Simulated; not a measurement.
A starting guess for TiB2:

```xyz
3
Lattice="3.0005 0.0000 0.0000 -1.5003 2.5986 0.0000 0.0000 0.0000 3.2489" Properties=species:S:1:pos:R:3 pbc="T T T"
Ti     0.0000     0.0000     0.0000
B      0.0000     1.7324     1.6244
B      1.5003     0.8662     1.6244
```

**Question.** What pressure does the unnamed program at the PBE level (PAW) find here?

**Answer.** 4.2 GPa.

**Question.** Cell and atoms are relaxed under the start's symmetry. What changes?

**Answer.** The volume grows by 1.3 % and the energy changes by -5 meV/atom; space group P6/mmm. Structure at the end of this first relaxation, on a coarse k-mesh:
```xyz
3
Lattice="3.0345 0.0000 0.0000 -1.5173 2.6280 0.0000 0.0000 0.0000 3.2172" Properties=species:S:1:pos:R:3 pbc="T T T"
Ti     0.0000     0.0000     0.0000
B      0.0000     1.7520     1.6086
B      1.5173     0.8760     1.6086
```

Symmetry was held in the PBE relaxation. No spin polarisation was allowed.

Potentials: the later of the program's two PAW sets.
